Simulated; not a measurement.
The cell whose phonons are given is a generated cell of Be: the first start was made by placing the elements on the sites of a structure type, and the end was not matched to a known phase here, so it may be hypothetical. Known forms of Be include space group No. 194.

Phonons of a relaxed structure of Be by density-functional perturbation theory (low response-accuracy setting, no LO–TO term) at Γ and zone-boundary points with q components 0 or ½ of the primitive reciprocal vectors. These are r2SCAN (plane waves to 500 eV, PAW, scalar-relativistic) values and carry that method's errors. Γ-centred k-mesh 24×24×24, Fermi–Dirac smearing 0.05 eV. The values are rounded to 5 cm⁻¹; in metals and narrow-gap cells they move by 10 % and more with mesh and smearing.

```yaml
crystal:
  lattice:
    - [0.00000, 1.81223, 4.29731]
    - [1.14059, 0.00000, 4.29731]
    - [1.14059, 1.81223, 0.00000]
  atoms:
    - { symbol: Be, position: [0.14230, 0.14230, 0.85770] }
    - { symbol: Be, position: [0.85770, 0.85770, 0.14230] }
```

Space group Fmmm (No. 69).

| q | wavenumbers (cm⁻¹; i marks imaginary) |
|---|---|
| Γ | 180i, 0 (×3), 400, 550 |
| L (½, 0, 0) | 115, 270, 495, 500, 705 (×2) |
| Z (½, ½, 0) | 220i, 175i, 100i, 250, 445, 465 |
| Y (½, 0, ½) | 375i, 500, 595, 660, 715, 740 |

It is dynamically unstable: imaginary modes at Γ (180i cm⁻¹), Z (½, ½, 0) (220i cm⁻¹), Y (½, 0, ½) (375i cm⁻¹).

Following the mode at Y (½, 0, ½): The pattern moves Be by 1.00 (largest amplitude of each element, relative to the largest of all) and lowers the symmetry to Cmcm (No. 63) in a cell of 4 atoms. On relaxation it does not go back: it reaches Cmcm (No. 63), 0.23 eV/atom below the parent; volume -9.7 %.

Space group Cmcm (No. 63); a = 2.2066 Å, b = 8.2941 Å, c = 3.5049 Å, α = β = γ = 90.00°

| atom | site | symmetry | x | y | z |
|---|---|---|---|---|---|
| Be | 4c | m2m | 0.0000 | 0.5653 | 0.2500 |
| Be | 4c | m2m | 0.0000 | 0.1700 | 0.7500 |
(The calculation used a cell of 4 atoms; values per cell refer to that cell.)

Following the mode at Z (½, ½, 0): The pattern moves Be by 1.00 (largest amplitude of each element, relative to the largest of all) and lowers the symmetry to Cmce (No. 64) in a cell of 4 atoms. On relaxation it does not go back: it reaches Im-3m (No. 229), bcc (W type), 0.26 eV/atom below the parent; volume -12.1 %.

```cif
data_Be2
_chemical_formula_sum 'Be2'
_space_group_name_H-M_alt 'Im-3m'
_space_group_IT_number 229
_space_group_name_Hall '-I 4 2 3'
_cell_length_a 2.49968
_cell_length_b 2.49968
_cell_length_c 2.49968
_cell_angle_alpha 90.000
_cell_angle_beta 90.000
_cell_angle_gamma 90.000
loop_
_atom_site_label
_atom_site_type_symbol
_atom_site_symmetry_multiplicity
_atom_site_Wyckoff_symbol
_atom_site_fract_x
_atom_site_fract_y
_atom_site_fract_z
_atom_site_occupancy
Be1 Be 2 a 0.00000 0.00000 0.00000 1
```
(The calculation used a cell of 1 atom; values per cell refer to that cell.)

No spin polarisation in the result.
